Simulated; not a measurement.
A scan (energy over volume and axial ratio; atoms clamped) gave these values. Computed with r2SCAN (plane waves to 500 eV, PAW, scalar-relativistic).

The shear modulus C′ = (C11 − C12)/2 (fit, atoms clamped) comes out as 55 GPa.

Of these crystals, all scanned alike, which one is it?
A. Li₂O (anti-fluorite)
B. HgTe (zinc blende)
C. Al₂Cu (space group Fm-3m)
D. KCl (rock salt)

C, Al₂Cu (space group Fm-3m). The others have, for the shear modulus C′ = (C11 − C12)/2: KCl 20 GPa, HgTe 8 GPa, Li2O 99 GPa

Al2Cu is run without spin polarisation. All were relaxed with their symmetry unable to fall. At this level the bands of HgTe touch or barely overlap. Spin-orbit coupling is left out. The relaxation of Al2Cu began in I4/mmm and ended in this group. This structure of Al2Cu comes from the Materials Project and wasn't matched to a measured cell, so whether it has been observed is unchecked; the measured ambient cells at hand have space group No. 140. With partly filled bands, the response to shear is sensitive to the k mesh, so small differences along c/a are uncertain.

(Under strain, the slope of the energy per volume gives the stress and its curvature an elastic modulus.)
